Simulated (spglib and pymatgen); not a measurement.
# TiOs: a form to analyse

Space group Pm-3m (No. 221); a = b = c = 3.085 Å, α = β = γ = 90.00°

```csv
atom,site,symmetry,x,y,z
Ti,1b,m-3m,0.5000,0.5000,0.5000
Os,1a,m-3m,0.0000,0.0000,0.0000
```

Task: List the spots of the zero-order Laue zone for the beam along [210].

Result: one of each Friedel pair, out to 0.97 1/Å (kinematic intensities, thin crystal, no double diffraction; above 0.5 % of the strongest):

```
hkl      g (1/Å)  d (Å)  I (%)
-------  -------  -----  -----
001        0.324  3.085     29
002        0.648  1.542    100
1 -2 0     0.725  1.379     12
1 -2 1     0.794  1.259     65
1 -2 -1    0.794  1.259     65
1 -2 2     0.973  1.028    6.8
1 -2 -2    0.973  1.028    6.8
003        0.973  1.028    6.8
```

Structure: Materials Project mp-291, relaxed with DFT. Analysis: spglib and pymatgen, 0.01 Å.
